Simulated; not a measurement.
SiNi3:
```
SiNi3
1.0
    3.50612     0.00000     0.00000
    0.00000     3.50612     0.00000
    0.00000     0.00000     3.50612
Si Ni
1 3
Direct
  0.00000   0.00000   0.00000
  0.00000   0.50000   0.50000
  0.50000   0.00000   0.50000
  0.50000   0.50000   0.00000
```

Relaxed with PBE.

### Question
Decompose the optical modes at the zone centre into irreducible representations, and say which are infrared and Raman allowed.

### Answer
Point group m-3m: Γ_opt = 2T1u + T2u. Infrared: T1u. Raman: none.

### Question
Assign frequencies (DFPT, PBE in a plane-wave PAW code).

### Answer
T2u 193, T1u 224, T1u 319 cm⁻¹.

Space group Pm-3m (Cu3Au type). The cell was relaxed with PBE under the symmetry of its start; of distortions, only those at the zone centre were tested. The workflow began spin-polarised and lost its moments. As this level gives no gap, phonon frequencies hold no LO–TO term and depend on the k-mesh and smearing (Fermi–Dirac, 0.1 eV here).

Potentials: the later of the program's two PAW sets.
